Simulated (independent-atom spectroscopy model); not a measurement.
# X-ray reflectivity of V / GaN

Model calculation of the specular X-ray reflectivity by Parratt recursion with Névot-Croce roughness and Henke factors; no beam divergence or background; θ is the grazing angle of incidence, not 2θ. Photon energy 10000 eV; layers from the top.

| layer | density (g/cm³) | thickness (nm) | roughness of its top (nm) |
| --- | --- | --- | --- |
| V | 5.96 | 2.09 | 0.46 |
| GaN | 6.15 | substrate | 0.7 |

```csv
θ (°),log₁₀ R
0.1,-0.02
0.15,-0.03
0.2,-0.04
0.25,-0.07
0.3,-0.93
0.35,-1.40
0.4,-1.73
0.45,-1.99
0.5,-2.21
0.55,-2.41
0.6,-2.58
0.65,-2.74
0.7,-2.89
0.75,-3.03
0.8,-3.16
0.85,-3.29
0.9,-3.42
0.95,-3.54
1,-3.66
1.05,-3.78
1.1,-3.89
1.15,-4.01
1.2,-4.12
1.25,-4.24
1.3,-4.35
1.35,-4.46
1.4,-4.57
1.45,-4.68
1.5,-4.79
1.55,-4.89
1.6,-5.00
1.65,-5.10
1.7,-5.20
1.75,-5.31
1.8,-5.41
1.85,-5.51
1.9,-5.61
1.95,-5.71
2,-5.80
2.05,-5.90
2.1,-6.00
2.15,-6.10
2.2,-6.20
2.25,-6.31
2.3,-6.41
2.35,-6.51
2.4,-6.62
2.45,-6.72
2.5,-6.83
2.55,-6.93
2.6,-7.04
2.65,-7.15
2.7,-7.26
2.75,-7.37
2.8,-7.48
2.85,-7.59
2.9,-7.71
2.95,-7.82
3,-7.94
3.05,-8.05
```

The reflectivity stays below one half from 0.3° on. Away from its ends the grid shows no minima deeper than 0.02 in log₁₀ R, and log₁₀ R is -8.1 at 3.05°.
